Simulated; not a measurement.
LaScO₃ in space group Pnma (No. 62; La on 4c, O on 8d, Sc on 4b, O on 4c) under volume change, PBE (plane waves, PAW), shape and atoms relaxed at each volume.

```csv
V (Å³/atom),E − E(relaxed) (meV/atom),P (GPa),gap on the k-mesh (eV)
12.320,___,___,___
12.726,25.9,10.80,4.02
13.132,6.2,4.97,3.97
13.538,0.0,0.00,3.92
13.944,___,___,___
14.350,20.9,-7.81,3.81
14.756,44.6,-10.83,3.75
```

Task: Some entries are withheld; supply them.

Result: 
- 13.944, E − E(relaxed) (meV/atom): 5.5
- 13.944, P (GPa): -4.22
- 13.944, gap on the k-mesh (eV): 3.86
- 12.320, E − E(relaxed) (meV/atom): 61.8
- 12.320, P (GPa): 17.63
- 12.320, gap on the k-mesh (eV): 4.05

Task: What does a third-order Birch–Murnaghan fit give for V₀, B₀ and B′?

Result: V₀ = 13.54 Å³/atom, B₀ = 152 GPa, B′ = 4.4.

Task: How does the gap respond to pressure near equilibrium?

Result: dE_g/d ln V ≈ -1.7 eV, so dE_g/dP = −(dE_g/d ln V)/B₀ ≈ 11 meV/GPa (for the gap sampled on this mesh).

The PBE relaxation kept the symmetry of its start. No spin polarisation was allowed. Scalar-relativistic: spin–orbit coupling is off unless named, which matters more the heavier the elements.

Potentials: the later of the program's two PAW sets.
